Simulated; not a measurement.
Input:

Input:
```yaml
crystal:
  lattice:
    - [2.6837001166, 0.0, 0.0]
    - [0.0, 2.6837001166, 0.0]
    - [0.0, 0.0, 3.8861387097]
  atoms:
    - { symbol: V, position: [0.5, 0.5, 0.5] }
    - { symbol: Pt, position: [0.0, 0.0, 0.0] }
kpoints:
  mp_grid: { grid: [15, 15, 11] }
hamiltonian:
  xc: r2scan
  pseudopotentials: { kind: paw }
scf:
  occupations: { method: gaussian, width: 0.1 }
relax:
  f_tol: 0.01
  max_steps: 60
  cell: { stress_tol: 0.015 }
output: { eigenvalues: true }
```

Output (shortened):

```
Pseudopotential: V, paw, valence charge 13
Pseudopotential: Pt, paw, valence charge 18
Functional definition: r2SCAN
Crystal: 2 atoms, lattice volume = 27.989 Å³
Basis set: ecut = 500 eV, 683 PW (Γ), exchange–correlation on 80×80×120 points (64 copies of the dense FFT grid, shifted against one another)
Bands: 20, of which v1, the nominal top of the filled ones, is band 16 counted from 1 (15 counted from 0)
Symmetry: 16 space group operations
Space group: P4/mmm (ITA 123), of the structure as read, at distance tolerance 3.0e-5 Å
k-points: 216 of 2475
SCF iter   1: F=—  HF=-15455.108517 eV  |F-HF|=—  |Δ(HF+E_count)|=         —  Δρ=3.78e-2  dr2=6.16e-1  dr2_τ=6.23e-2  ethr=1.77e-3  ⟨swp⟩=4.7  Hψ=16992  notcnv=0
preconditioner: auto → none
SCF iter   2: F=—  HF=-15455.087649 eV  |F-HF|=—  |Δ(HF+E_count)|=   2.09e-2  Δρ=1.84e-2  dr2=9.72e-2  dr2_τ=3.37e-2  ethr=1.77e-3  ⟨swp⟩=2.0  Hψ=6962  notcnv=0  defer=33
SCF iter   3: F=—  HF=-15455.082738 eV  |F-HF|=—  |Δ(HF+E_count)|=   4.91e-3  Δρ=5.49e-3  dr2=5.21e-3  dr2_τ=7.71e-4  ethr=3.13e-4  ⟨swp⟩=2.0  Hψ=5523  notcnv=0  defer=33
SCF iter   4: F=—  HF=-15455.084424 eV  |F-HF|=—  |Δ(HF+E_count)|=   1.69e-3  Δρ=1.41e-3  dr2=3.94e-4  dr2_τ=9.17e-5  ethr=1.68e-5  ⟨swp⟩=2.3  Hψ=7151  notcnv=0  defer=33
SCF iter   5: F=—  HF=-15455.084371 eV  |F-HF|=—  |Δ(HF+E_count)|=   5.24e-5  Δρ=4.40e-4  dr2=4.11e-5  dr2_τ=5.03e-6  ethr=1.27e-6  ⟨swp⟩=2.9  Hψ=7407  notcnv=0  defer=33
SCF iter   6: F=—  HF=-15455.084386 eV  |F-HF|=—  |Δ(HF+E_count)|=   1.50e-5  Δρ=2.12e-4  dr2=1.47e-5  dr2_τ=1.36e-6  ethr=1.33e-7  ⟨swp⟩=2.1  Hψ=5727  notcnv=0  defer=33
SCF iter   7: F=—  HF=-15455.084386 eV  |F-HF|=—  |Δ(HF+E_count)|=   1.92e-8  Δρ=8.67e-5  dr2=2.35e-6  dr2_τ=5.82e-8  ethr=4.73e-8  ⟨swp⟩=1.0  Hψ=4296  notcnv=0  defer=33
SCF iter   8: F=—  HF=-15455.084386 eV  |F-HF|=—  |Δ(HF+E_count)|=   4.78e-8  Δρ=2.01e-5  dr2=1.89e-7  dr2_τ=3.70e-9  ethr=7.59e-9  ⟨swp⟩=1.7  Hψ=4495  notcnv=0  defer=33
SCF iter   9: F=-15455.084386 eV  HF=-15455.084386 eV  |F-HF|=3.36e-9  |Δ(HF+E_count)|=   1.82e-8  Δρ=3.70e-6  dr2=4.10e-9  dr2_τ=4.03e-10  ethr=3.23e-10  ⟨swp⟩=4.6  Hψ=13525  notcnv=0
SCF 1 converged in 9 iterations: F = -15455.084386 eV  dr2 = 4.10e-9
relax step   1: F+E_penalty+E_count = -15455.08438606 eV  Δ(F+E_penalty+E_count) = +0.000e0 eV  max|allowed force component| = 0.0 eV/Å  Δτ_max = 0.0000 Å  P = +0.133 GPa  Ω = 27.989 Å³  (9 SCF iters, dr2 threshold 1.00e-7 eV, accepted)
Crystal: 2 atoms, lattice volume = 28.016 Å³
iter 1 solved again at ethr=2.74e-7 eV; its pass at ethr=3.10e-3 eV (dr2=8.49e-5 eV) is discarded
SCF iter   1: F=—  HF=-15455.084330 eV  |F-HF|=—  |Δ(HF+E_count)|=         —  Δρ=3.88e-4  dr2=8.68e-5  dr2_τ=4.25e-5  ethr=2.74e-7  ⟨swp⟩=1.0  Hψ=17486  notcnv=0
preconditioner: auto → none
SCF iter   2: F=—  HF=-15455.084459 eV  |F-HF|=—  |Δ(HF+E_count)|=   1.29e-4  Δρ=1.23e-3  dr2=7.25e-4  dr2_τ=4.75e-5  ethr=2.74e-7  ⟨swp⟩=2.0  Hψ=6224  notcnv=0  recentre
SCF iter   3: F=—  HF=-15455.084372 eV  |F-HF|=—  |Δ(HF+E_count)|=   8.66e-5  Δρ=4.97e-5  dr2=3.65e-7  dr2_τ=8.87e-8  ethr=2.74e-7  ⟨swp⟩=2.0  Hψ=5966  notcnv=0
SCF iter   4: F=—  HF=-15455.084373 eV  |F-HF|=—  |Δ(HF+E_count)|=   9.86e-7  Δρ=2.82e-5  dr2=8.98e-8  dr2_τ=2.35e-8  ethr=1.46e-10  ⟨swp⟩=5.4  Hψ=18558  notcnv=0
SCF iter   5: F=-15455.084373 eV  HF=-15455.084373 eV  |F-HF|=4.40e-10  |Δ(HF+E_count)|=   5.14e-8  Δρ=5.52e-6  dr2=5.69e-9  dr2_τ=1.07e-9  ethr=1.46e-10  ⟨swp⟩=4.0  Hψ=14897  notcnv=0
SCF 2 converged in 5 iterations: F = -15455.084373 eV  dr2 = 5.69e-9
relax step   2: F+E_penalty+E_count = -15455.08437343 eV  Δ(F+E_penalty+E_count) = +1.263e-5 eV  max|allowed force component| = 0.0 eV/Å  Δτ_max = 0.0000 Å  P = -0.123 GPa  Ω = 28.016 Å³  energy of the carried Pulay correction = -1.351e-5 eV  (5 SCF iters, …
Crystal: 2 atoms, lattice volume = 28.003 Å³
iter 1 solved again at ethr=6.24e-8 eV; its pass at ethr=3.10e-3 eV (dr2=1.93e-5 eV) is discarded
SCF iter   1: F=—  HF=-15455.084377 eV  |F-HF|=—  |Δ(HF+E_count)|=         —  Δρ=1.84e-4  dr2=1.97e-5  dr2_τ=9.79e-6  ethr=6.24e-8  ⟨swp⟩=1.0  Hψ=17488  notcnv=0
preconditioner: auto → none
SCF iter   2: F=—  HF=-15455.084405 eV  |F-HF|=—  |Δ(HF+E_count)|=   2.81e-5  Δρ=5.88e-4  dr2=1.66e-4  dr2_τ=1.09e-5  ethr=6.24e-8  ⟨swp⟩=2.0  Hψ=6178  notcnv=0  recentre
SCF iter   3: F=—  HF=-15455.084385 eV  |F-HF|=—  |Δ(HF+E_count)|=   1.97e-5  Δρ=2.18e-5  dr2=7.80e-8  dr2_τ=1.70e-8  ethr=6.24e-8  ⟨swp⟩=2.0  Hψ=5967  notcnv=0
SCF iter   4: F=-15455.084385 eV  HF=-15455.084385 eV  |F-HF|=4.26e-9  |Δ(HF+E_count)|=  6.91e-10  Δρ=1.20e-5  dr2=1.77e-8  dr2_τ=4.08e-9  ethr=1.24e-10  ⟨swp⟩=4.9  Hψ=16861  notcnv=0
SCF 3 converged in 4 iterations: F = -15455.084385 eV  dr2 = 1.77e-8
relax step   3: F+E_penalty+E_count = -15455.08438497 eV  Δ(F+E_penalty+E_count) = -1.155e-5 eV  max|allowed force component| = 0.0 eV/Å  Δτ_max = 0.0000 Å  P = +0.000 GPa  Ω = 28.003 Å³  energy of the carried Pulay correction = -7.018e-6 eV  (4 SCF iters, …
Crystal: 2 atoms, lattice volume = 28.003 Å³
iter 1 solved again at ethr=3.66e-8 eV; its pass at ethr=3.10e-3 eV (dr2=1.13e-5 eV) is discarded
SCF iter   1: F=—  HF=-15455.084386 eV  |F-HF|=—  |Δ(HF+E_count)|=         —  Δρ=1.20e-5  dr2=1.68e-8  dr2_τ=6.81e-9  ethr=3.66e-8  ⟨swp⟩=3.1  Hψ=28550  notcnv=0
preconditioner: auto → none
SCF iter   2: F=—  HF=-15455.084392 eV  |F-HF|=—  |Δ(HF+E_count)|=   5.85e-6  Δρ=5.37e-6  dr2=2.92e-9  dr2_τ=1.06e-9  ethr=5.42e-11  ⟨swp⟩=2.1  Hψ=7555  notcnv=0
SCF iter   3: F=—  HF=-15455.084392 eV  |F-HF|=—  |Δ(HF+E_count)|=   3.07e-9  Δρ=2.72e-6  dr2=3.43e-9  dr2_τ=3.01e-10  ethr=9.41e-12  ⟨swp⟩=2.1  Hψ=6099  notcnv=0
SCF iter   4: F=—  HF=-15455.084392 eV  |F-HF|=—  |Δ(HF+E_count)|=  1.15e-10  Δρ=2.51e-6  dr2=2.51e-9  dr2_τ=1.47e-10  ethr=9.41e-12  ⟨swp⟩=2.0  Hψ=5885  notcnv=0
SCF iter   5: F=—  HF=-15455.084392 eV  |F-HF|=—  |Δ(HF+E_count)|=  1.89e-10  Δρ=1.09e-6  dr2=4.68e-10  dr2_τ=1.02e-11  ethr=8.11e-12  ⟨swp⟩=1.0  Hψ=4320  notcnv=0
SCF iter   6: F=—  HF=-15455.084392 eV  |F-HF|=—  |Δ(HF+E_count)|=  9.09e-12  Δρ=2.88e-7  dr2=2.83e-11  dr2_τ=8.76e-13  ethr=1.51e-12  ⟨swp⟩=1.1  Hψ=4339  notcnv=0
SCF iter   7: F=-15455.084392 eV  HF=-15455.084392 eV  |F-HF|=5.46e-12  |Δ(HF+E_count)|=  1.27e-11  Δρ=3.27e-8  dr2=3.23e-13  dr2_τ=1.14e-14  ethr=1.00e-12  ⟨swp⟩=4.0  Hψ=17433  notcnv=0
SCF 4 converged in 7 iterations: F = -15455.084392 eV  dr2 = 3.23e-13
relax step   4: F+E_penalty+E_count = -15455.08439215 eV  Δ(F+E_penalty+E_count) = -7.175e-6 eV  max|allowed force component| = 0.0 eV/Å  Δτ_max = 0.0000 Å  P = +0.000 GPa  Ω = 28.003 Å³  stress off target by 3.58e-4 GPa  SCF on the basis re-selected at this …
basis re-selected at this cell: Δ(F+E_penalty+E_count) = -7.175e-6 eV, ΔP = +0.000 GPa vs the last step
the relaxation is at rest under the 16 symmetry operations that the run kept from its start: a minimum is not shown …
SCF converged after 7 iterations
Free energy (F): -15455.084392 eV
Harris-Foulkes:  -15455.084392 eV  (|F-HF|=5.46e-12)
Internal energy: -15455.075138 eV  (E = F + TS)
E sigma→0 (E₀):  -15455.079765 eV
Entropy (-TS):   -0.009254 eV (-4.627 meV/atom)
Fermi energy:    21.089913 eV
--- Per-component energies (eV) ---
  E_band       = -310.668404
  E_kinetic    = 974.426330
  E_local      = -2365.171769  (includes V_loc(G=0)·N_el)
  E_nonlocal   = 152.904870
  E_hartree    = 959.329703
  E_xc         = -378.543356
  E_vxc        = -524.791392  (∫ρ·V_xc dr)
  E_paw        = -10599.933575  (= ΣΔE_a)
  E_vpaw       = -500.942840  (= ΣTr[D̂ρ^β])
  E_aug_tail   = 0.000358  (compensation charges beyond the density's cutoff)
  E_vtau       = 34.246631  (kinetic-family band-sum trace: ∫τ·v_τ [+ j·A + Jᵃ·Aᵃ] dr)
  E_ewald      = -4197.590424
  E_core_change = -0.497275  (= ΣΔE_core)
  E_smearing   = -0.009254  (= −TS)
  E_closure    =  0.000000  (closes the sum)
  Σ components = -15455.084392   (vs F -15455.084392, Δ=0.00e0)
  [band-id]    e_kinetic+e_local+e_nonlocal+2·e_hartree+e_vxc+e_vpaw+e_augmentation_tail+e_vtau = -310.668406   (vs E_band -310.668404, Δ=-2.46e-6)
--- Forces (eV/Å), atoms counted from 1 ---
  atom   1  V      0.00000000     0.00000000     0.00000000
  atom   2  Pt     0.00000000     0.00000000     0.00000000
  max |Σ_I F_I| component: 0.0 eV/Å
--- Stress (GPa, compression-positive) ---
        0.000307       0.000000       0.000000
        0.000000       0.000307       0.000000
        0.000000       0.000000       0.000358
  P = ⅓ Tr σ = 0.0003 GPa (0.003 kbar)
--- Band table (eV; the first three rows and the last of 216) ---
  k-point 0: bands = ["-80.3009", "-46.0520", "-33.8704", "-33.7182", "-33.7182", "-18.8980", "-18.3980", "-18.3980", "11.0675", "14.1562", "14.2608", "17.9355", "17.9355", "19.6662", "19.7097", "21.2193", "23.0013", "23.3497", "23.3497", "23.6280"]
  k-point 1: bands = ["-80.3009", "-46.0521", "-33.8701", "-33.7182", "-33.7182", "-18.9003", "-18.3982", "-18.3982", "11.1608", "14.1764", "14.3193", "17.9683", "17.9683", "19.6609", "19.6735", "21.0820", "22.6422", "23.2443", "23.2443", "23.6157"]
  k-point 2: bands = ["-80.3009", "-46.0524", "-33.8693", "-33.7181", "-33.7181", "-18.9065", "-18.3987", "-18.3987", "11.4259", "14.2319", "14.4930", "18.0605", "18.0605", "19.5297", "19.6931", "20.5612", "21.9367", "22.9666", "22.9666", "23.5825"]
  k-point 215: bands = ["-80.2608", "-45.9355", "-34.0574", "-34.0571", "-33.7948", "-18.8153", "-18.8119", "-18.8117", "14.1699", "15.6536", "15.6827", "17.8487", "18.7934", "19.2555", "19.3528", "21.4602", "22.1451", "24.0390", "28.2145", "29.2195"]
--- Relaxed structure (3 steps of the walk, 3 accepted, 1 SCFs on fresh bases) ---
  F+E_penalty+E_count = -15455.08439215 eV   max|allowed force component| = 0.0 eV/Å   (the final SCF, on the basis selected at the relaxed cell)
  cell:  # Å, volume = 28.0031 Å³
    - [2.684134426402047, 0.0, 0.0]
    - [0.0, 2.684134426402047, 0.0]
    - [0.0, 0.0, 3.886852189228101]
  atoms:
    - { symbol: V, position: [0.5, 0.5, 0.5] }
    - { symbol: Pt, position: [0.0, 0.0, 0.0] }
```

Cost: very roughly 50 core-seconds on shared cores.

The first step of the workflow began from a Materials Project structure, measured or hypothetical; the Crystallography Open Database files this formula in space group No. 123, but the cells were not matched. Whether it is the stable phase at ambient conditions was not checked. Symmetry was held in the r²SCAN relaxation; its stability against distortions is not shown here. The run is not spin-polarised. Spin–orbit coupling is left out wherever it is not named.

Potentials: the later of the program's two PAW sets.

The program is a plane-wave DFT code.
